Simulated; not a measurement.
Al (fcc (Cu type)), relaxed and computed with several functionals (plane waves, PAW). Much of their spread follows the volume that each gives.

```csv
functional,V (Å³/atom),K_Hill (GPa)
PBEsol,16.17,82.5
PBE,16.48,78.0
LDA,15.80,?
PBE+D3(BJ),15.78,86.8
r²SCAN+D4,15.70,96.0
```

Fit a straight line to ln K against ln V and predict the withheld value.

Least squares on the 4 shown rows: ln K = -3.61 × ln V + (14.465), with a scatter of 3 %. For LDA this gives 90.1. The run itself gave 84.0, outside the scatter: the line misses something about this case.

All cells were relaxed under the symmetry of their starts (and spin orders); stability against distortions was not tested throughout.

Potentials: the earlier of the program's two PAW sets. The files were generated under PBE; for other functionals the program regenerates the frozen cores, and for LDA and PBEsol the local potential too.

The program is a plane-wave DFT code.
